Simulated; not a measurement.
An elastic tensor (GPa, Voigt order, standard axes) from LDA (plane waves, PAW):

```
 42.9    136    136    0.0    0.0    0.0
  136   42.9    136    0.0    0.0    0.0
  136    136   42.9    0.0    0.0    0.0
  0.0    0.0    0.0  -25.9    0.0    0.0
  0.0    0.0    0.0    0.0  -25.9    0.0
  0.0    0.0    0.0    0.0    0.0  -25.9
```

Which of these materials gives this?
A. Pt, fcc (Cu type)
B. Ir, fcc (Cu type)
C. Au, fcc (Cu type)
D. P, fcc (Cu type)

D, P, fcc (Cu type)

Space group Fm-3m (fcc (Cu type)). The start of the workflow was typed in or built on a structure type; neither database checked (COD, Materials Project) lists it. It is not the phase usual at ambient conditions (space group No. 64). The LDA relaxation kept the symmetry of its start. At this level the phase is mechanically unstable. As this level gives no gap, shear constants depend on the k-mesh and smearing (Fermi–Dirac, 0.1 eV here).

Potentials: the earlier of the program's two PAW sets. The files were generated under PBE; for other functionals the program regenerates the frozen cores, and for LDA and PBEsol the local potential too.
